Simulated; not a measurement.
ScCuS₂ (space group P3m1)

```yaml
crystal:
  lattice:
    - [3.69934, 0.00000, 0.00000]
    - [-1.84967, 3.20372, 0.00000]
    - [0.00000, 0.00000, 5.90894]
  atoms:
    - { symbol: Sc, position: [0.00000, 0.00000, 0.00458] }
    - { symbol: Cu, position: [0.33333, 0.66667, 0.39672] }
    - { symbol: S, position: [0.66667, 0.33333, 0.26486] }
    - { symbol: S, position: [0.33333, 0.66667, 0.77663] }
```

The slice is a (-1 1 0 2) plane (indices of the conventional cell) through the point (0.667, 0.333, 0.265) (fractional), spanned by u = [110] and v = [1 -1 1] in vectors of this cell: u (3.70 Å) and v (8.72 Å, at 90° to u). It covers one period; positions are fractions (u, v).

Method: PBEsol (plane waves to 420 eV, PAW, scalar-relativistic). k mesh 10×10×6. Inside the PAW spheres the values are not all-electron values, and peaks at nuclei hang on which shells count as valence. ScCuS2 is run without spin polarisation. ScCuS2 was relaxed with its symmetry unable to fall.

**Question.** Predict the map of the valence electron density on the slice.

**Answer.** 
```
v \ u  0.00  0.17  0.33  0.50  0.67  0.83
-----  ----  ----  ----  ----  ----  ----
0.86   -0.5  -0.6  -0.3   0.3  -0.3  -0.6
0.71   -0.6  -0.7  -0.4   0.1  -0.4  -0.7
0.57    0.1  -0.2  -0.8  -1.3  -0.8  -0.2
0.43   -1.1  -1.2  -1.3  -1.4  -1.3  -1.2
0.29   -1.7  -1.3  -0.9  -0.6  -0.9  -1.3
0.14   -0.6  -0.6   0.5   1.7   0.5  -0.6
0.00   -3.0   0.1  -0.5  -0.8  -0.5   0.1
```

Values: log₁₀ of the valence density in e/Å³. The scale is logarithmic, as a density can span decades between atoms and voids; values under 0.001 e/Å³ are set to 0.001.
